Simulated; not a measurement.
The following input was run with an electronic-structure code.

```yaml
crystal:
  lattice:
    - [2.049, -6.655, 0.0]
    - [2.049, 6.655, 0.0]
    - [0.0, 0.0, 4.242]
  atoms:
    - { symbol: Sc, position: [0.64, 0.36, 0.0] }
    - { symbol: Sc, position: [0.36, 0.64, 0.0] }
    - { symbol: Ga, position: [0.8, 0.2, 0.5] }
    - { symbol: Ga, position: [0.2, 0.8, 0.5] }
    - { symbol: Ga, position: [0.5, 0.5, 0.5] }
    - { symbol: Ga, position: [0.0, 0.0, 0.0] }
basis:
  ecutwfc: 420
kpoints:
  mp_grid: { grid: [6, 6, 4] }
hamiltonian:
  xc: pbesol
scf:
  occupations: { method: gaussian, width: 0.1 }
output:
  forces: true
  stress: true
  eigenvalues: true
```

Launched with
```bash
dft run input.yaml --threads 1 --pin off --max-ram 2560MiB --backend cpu --events-out ev --progress --plain --runs-dir out
```

All numbers below come from DFT PBEsol, scalar-relativistic, plane waves, PAW.

Abridged output (iterations and final results):

```
SCF iter   1: F=—  HF=-19198.428433 eV  |F-HF|=—  |Δ(HF+E_count)|=         —  Δρ=5.34e-3  dr2=4.14e-2  ethr=1.77e-3  ⟨swp⟩=6.2  Hψ=7235  notcnv=0
SCF iter   2: F=—  HF=-19198.419745 eV  |F-HF|=—  |Δ(HF+E_count)|=   8.69e-3  Δρ=2.40e-3  dr2=1.14e-2  ethr=5.59e-5  ⟨swp⟩=3.0  Hψ=3598  notcnv=0  defer=61
SCF iter   3: F=—  HF=-19198.417665 eV  |F-HF|=—  |Δ(HF+E_count)|=   2.08e-3  Δρ=8.56e-4  dr2=1.38e-3  ethr=1.54e-5  ⟨swp⟩=3.0  Hψ=3192  notcnv=0  defer=61
SCF iter   4: F=—  HF=-19198.417228 eV  |F-HF|=—  |Δ(HF+E_count)|=   4.37e-4  Δρ=3.76e-4  dr2=3.74e-4  ethr=1.86e-6  ⟨swp⟩=2.0  Hψ=2797  notcnv=0  defer=61
SCF iter   5: F=—  HF=-19198.417170 eV  |F-HF|=—  |Δ(HF+E_count)|=   5.80e-5  Δρ=7.06e-5  dr2=1.94e-5  ethr=5.05e-7  ⟨swp⟩=2.0  Hψ=1948  notcnv=0  defer=61
SCF iter   6: F=—  HF=-19198.417166 eV  |F-HF|=—  |Δ(HF+E_count)|=   4.24e-6  Δρ=1.77e-5  dr2=4.36e-7  ethr=2.62e-8  ⟨swp⟩=2.9  Hψ=2866  notcnv=0  defer=65
SCF iter   7: F=—  HF=-19198.417166 eV  |F-HF|=—  |Δ(HF+E_count)|=   1.30e-7  Δρ=1.27e-5  dr2=1.25e-7  ethr=1.35e-10  ⟨swp⟩=9.1  Hψ=7532  notcnv=0
SCF iter   8: F=-19198.417166 eV  HF=-19198.417166 eV  |F-HF|=3.61e-8  |Δ(HF+E_count)|=   9.51e-8  Δρ=4.54e-6  dr2=2.41e-8  ethr=1.35e-10  ⟨swp⟩=4.0  Hψ=5871  notcnv=0
SCF 1 converged in 8 iterations: F = -19198.417166 eV  dr2 = 2.41e-8
SCF converged after 8 iterations
Free energy (F): -19198.417166 eV
Harris-Foulkes:  -19198.417166 eV  (|F-HF|=3.61e-8)
Internal energy: -19198.402976 eV  (E = F + TS)
E sigma→0 (E₀):  -19198.410071 eV
Entropy (-TS):   -0.014190 eV (-2.365 meV/atom)
Fermi energy:    10.051157 eV
--- Per-component energies (eV) ---
  E_band       = -429.636422
  E_kinetic    = 985.612458
  E_local      = -8893.556700  (includes V_loc(G=0)·N_el)
  E_nonlocal   = 1860.949171
  E_hartree    = 3984.201774
  E_xc         = -484.188752
  E_vxc        = -493.541915  (∫ρ·V_xc dr)
  E_paw        = -9650.563867  (= ΣΔE_a)
  E_vpaw       = -1857.503374  (= ΣTr[D̂ρ^β])
  E_aug_tail   = -0.000483  (compensation charges beyond the density's cutoff)
  E_ewald      = -7004.566539
  E_core_change = 3.709961  (= ΣΔE_core)
  E_smearing   = -0.014190  (= −TS)
--- Forces (eV/Å), atoms counted from 1 ---
  atom   1  Sc     0.00000000    -0.83143382     0.00000000
  atom   2  Sc     0.00000000     0.83143382     0.00000000
  atom   3  Ga     0.00000000    -1.16713315     0.00000000
  atom   4  Ga     0.00000000     1.16713315     0.00000000
  atom   5  Ga     0.00000000     0.00000000     0.00000000
  atom   6  Ga     0.00000000     0.00000000     0.00000000
--- Stress (GPa, compression-positive) ---
       -1.767438       0.000000       0.000000
        0.000000      -5.498880       0.000000
        0.000000       0.000000      -5.321306
  P = ⅓ Tr σ = -4.1959 GPa (-41.959 kbar)
--- Band table (eV; the first three rows and the last of 39) ---
  k-point 0: bands = ["-39.0940", "-39.0852", "-17.8873", "-17.8448", "-17.8348", "-17.8324", "-17.8136", "-17.7891", "-4.7060", "-4.6175", "-4.5745", "-4.5702", "-4.5545", "-4.5216", "-4.5154", "-4.5040", "-4.4979", "-4.4283", "-4.4029", "-4.4017", "-4.3878", "-4.3279", "-4.3235", "-4.2885", "-4.2425", "-4.2391", "-4.2379", "-4.2111", "0.3937", "2.8459", "4.9720", "7.5507", "8.7627", "9.1256", "9.2825", "9.2970", "9.4055", "10.3353", "11.7658", "11.9748", "12.1535", "12.1902", "12.2002", "12.2725", "13.4431"]
  k-point 1: bands = ["-39.0936", "-39.0849", "-17.8853", "-17.8557", "-17.8402", "-17.8342", "-17.8131", "-17.7889", "-4.7049", "-4.5766", "-4.5678", "-4.5630", "-4.5241", "-4.5151", "-4.4972", "-4.4877", "-4.4873", "-4.4285", "-4.4143", "-4.4128", "-4.4042", "-4.3474", "-4.3384", "-4.3036", "-4.2870", "-4.2370", "-4.2312", "-4.2112", "0.8767", "2.9978", "5.4546", "5.4984", "8.1289", "9.1345", "9.2404", "9.4999", "9.8128", "11.1406", "11.2847", "11.4376", "11.5657", "11.7337", "12.6060", "13.0973", "13.3182"]
  k-point 2: bands = ["-39.0932", "-39.0846", "-17.8833", "-17.8665", "-17.8480", "-17.8337", "-17.8125", "-17.7886", "-4.7037", "-4.5764", "-4.5572", "-4.5149", "-4.4727", "-4.4710", "-4.4604", "-4.4547", "-4.4491", "-4.4475", "-4.4427", "-4.4395", "-4.4287", "-4.4063", "-4.3992", "-4.3450", "-4.2854", "-4.2359", "-4.2235", "-4.2121", "1.7202", "3.1204", "3.8536", "6.4710", "7.3321", "7.9420", "9.0815", "10.2740", "10.5490", "10.5617", "11.3959", "11.5180", "12.0172", "12.0591", "12.4840", "12.4930", "12.6149"]
  k-point 38: bands = ["-39.0911", "-39.0868", "-17.8608", "-17.8537", "-17.8463", "-17.8359", "-17.8261", "-17.8103", "-4.6991", "-4.5768", "-4.5515", "-4.5152", "-4.4730", "-4.4637", "-4.4569", "-4.4560", "-4.4535", "-4.4450", "-4.4409", "-4.4387", "-4.4382", "-4.4275", "-4.4030", "-4.3444", "-4.2820", "-4.2360", "-4.2222", "-4.2017", "1.9665", "3.0971", "3.3483", "6.0073", "8.6204", "8.8143", "8.9775", "9.2475", "9.9621", "10.7176", "11.3952", "11.7140", "12.0949", "12.2516", "12.7168", "13.0928", "13.4632"]
```

The calculation finished and met its thresholds.

Time: 14 s on 1 thread of Arm Neoverse V1, on a shared host, peak memory 0.47 GiB.

The k mesh is coarse.